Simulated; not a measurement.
Computed with an electronic-structure code (plane waves, PAW, 420 eV cutoff): LDA, scalar-relativistic, no spin polarisation, 8×8×8 k-mesh, Gaussian smearing of 0.05 eV. The datasets are the program's generated set soft_2.

The calculation on XRhGe, where X is one element, gave:

| Quantity | Value |
| --- | --- |
| Space group | P-6m2 (No. 187) |
| Conventional cell | a = 4.348 Å, b = 4.348 Å, c = 3.662 Å, α = 90.00°, β = 90.00°, γ = 120.00° |
| Volume | 19.98 Å³/atom |
| Band gap | zero (metallic) |
| Density of states at the Fermi level | 0.71 states/(eV·atom) |
| f electrons (orthogonalised atomic orbitals) | X 0.66 |
| Formation energy from the elements (0 K, uncorrected) | -0.91 eV/atom |
| Bulk modulus (Birch–Murnaghan) | 129 GPa |

Sites: X on 1a, Rh on 1f, Ge on 1d.

Problem. Which element is X?
A. Pa
B. Ac
C. Th
D. Ra

Solution. C. X is Th, so the compound is ThRhGe.

This is a trial structure made by placing the elements on a prototype's sites, so it needn't be the stable form.

The equation of state has an unusual shape (B0′ outside 2.8 to 7.5), so B0 is less sure. These numbers lack spin–orbit coupling. The cell is a metal with an odd number of electrons, and spin polarisation wasn't tried.

Wall-clock times with 3 atoms in the input, where recorded: LDA fixed-volume relaxation (4 runs), 13 to 18 s each; LDA single point, 25 s. They ran on 4 threads of Arm Neoverse N1. This isn't a like-for-like benchmark. The hosts were shared, and the program was a development build.
